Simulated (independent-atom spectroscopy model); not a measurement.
Calculated for a thin film: kinematic factor at the mean atomic weight, Rutherford cross section in the laboratory frame with L'Ecuyer screening, area = atoms × cross section. Energy loss, isotope splitting and nuclear resonances are left out, resolution is ideal, and atoms about as light as the ion give no peak. Conditions: 1 MeV ⁴He ions, scattering angle 160°.

Question: Which composition gives this spectrum?

```
energy (keV)  relative intensity
         436                22.4
         671                35.4
         860               100.0
```

In this model the signal per atom, relative to the largest, is 0.0374 for the peak at 436, 0.177 for the peak at 671, 1.00 for the peak at 860.

A. K₂RhF₆
B. K₃RhF₆
C. K₂Rh₂F₅
D. KRhF₆

Answer: A. Assignments: 436 F, 671 K, 860 Rh. Intensity over signal per atom gives F 22.4/0.0374 ≈ 600, K 35.4/0.177 ≈ 200, Rh 100.0/1.00 ≈ 100, in the ratio 6 : 2 : 1.
